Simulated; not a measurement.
Computed properties of SiNi2

SiNi$_{2}$:
```xyz
6
Lattice="3.9118 0.0000 0.0000 -1.9559 3.3877 0.0000 0.0000 0.0000 4.9909" Properties=species:S:1:pos:R:3 pbc="T T T"
Si     1.9559     1.1292     1.2477
Si     0.0000     2.2585     3.7431
Ni     0.0000     2.2585     1.2477
Ni     1.9559     1.1292     3.7431
Ni     0.0000     0.0000     2.4954
Ni     0.0000     0.0000     0.0000
```

Space group P6_3/mmc (No. 194); conventional cell a = 3.9118 Å, b = 3.9118 Å, c = 4.9909 Å, α = 90.00°, β = 90.00°, γ = 120.00°.

Method: the unnamed program at the PBE level (PAW). The cell and atoms are relaxed at this level. Other levels are named where they apply.

Cell and energy:

```yaml
volume_per_atom: 11.02 Å³
density: 7.30 g/cm³
Formation energy from the elements (no fitted shifts): -0.50 eV/atom
```

Electronic structure:

```yaml
electronic_character: metallic (no gap)
Density of states at the Fermi level: 0.63 states/eV per atom (mean over ±0.08 eV)
```

Mechanics:

```yaml
Bulk modulus (Birch–Murnaghan fit): 201 GPa
Pressure derivative B′: 4.8
```

The workflow started from a Materials Project entry (that database holds measured and hypothetical structures alike); the Crystallography Open Database files this formula in space group No. 194, but the cells were not matched. Whether it is the stable phase at ambient conditions was not checked. Symmetry was held in the PBE relaxation; its stability against distortions is not shown here. No spin polarisation was allowed. The references are the lowest solids computed at this level, not always the standard phases.

Potentials: the later of the program's two PAW sets.
